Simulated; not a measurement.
# Relaxation of BIr

The calculation used an electronic-structure code, DFT PBE, scalar-relativistic, plane waves, PAW. Run with 420 eV cutoff, 16×16×16 k-mesh, Gaussian smearing of 0.10 eV, no spin polarisation.

What was changed in GaIr: Ga → B on all its sites, cell and atoms relaxed.

Spin–orbit coupling is left out, which can shift energies with elements as heavy as these.

Input:

```yaml
crystal:
  lattice:
    - [2.7557671016, 0.0, 0.0]
    - [0.0, 2.7557671016, 0.0]
    - [0.0, 0.0, 2.7557671016]
  atoms:
    - { symbol: B, position: [0.0, 0.0, 0.0] }
    - { symbol: Ir, position: [0.5, 0.5, 0.5] }
basis:
  ecutwfc: 420
kpoints:
  mp_grid: { grid: [16, 16, 16] }
hamiltonian:
  xc: pbe
scf:
  occupations: { method: gaussian, width: 0.1 }
output:
  forces: true
  stress: true
  eigenvalues: true
relax:
  adjacent_minimum: "off"
  f_tol: 0.01
  max_steps: 60
  cell: { stress_tol: 0.1 }
```

F is the free energy. Steps run on the plane waves of an earlier cell, but the last one, and at times one on the way, on a freshly chosen basis, so a repeated geometry can differ a little in energy.

Steps:

```tsv
step	F − F(1) (eV)	largest force component (eV/Å)	V (Å³/atom)	P (GPa)
1	0.0000	0.000	10.464	-6.99
2	-0.0065	0.000	10.102	4.82
3	-0.0103	0.000	10.247	-0.18
4	-0.0103	0.000	10.241	0.00
5	-0.0099	0.000	10.241	0.00
```

Relaxed structure:

```cif
data_structure
_symmetry_space_group_name_H-M 'P 1'
_symmetry_Int_Tables_number 1
_cell_length_a 2.7361
_cell_length_b 2.7361
_cell_length_c 2.7361
_cell_angle_alpha 90.000
_cell_angle_beta 90.000
_cell_angle_gamma 90.000
_cell_volume 20.48
loop_
_atom_site_label
_atom_site_type_symbol
_atom_site_fract_x
_atom_site_fract_y
_atom_site_fract_z
_atom_site_occupancy
B1 B 0.00000 0.00000 0.00000 1
Ir1 Ir 0.50000 0.50000 0.50000 1
```

Symmetry: Pm-3m, No. 221, cubic system. Conventional cell: a = 2.736 Å, b = 2.736 Å, c = 2.736 Å, α = 90.00°, β = 90.00°, γ = 90.00°. B (site symmetry m-3m) has 8 Ir at 2.37 Å as nearest neighbours. Ir (site symmetry m-3m) has 8 B at 2.37 Å as nearest neighbours.

The run converged. The run took of the order of 14 core-seconds.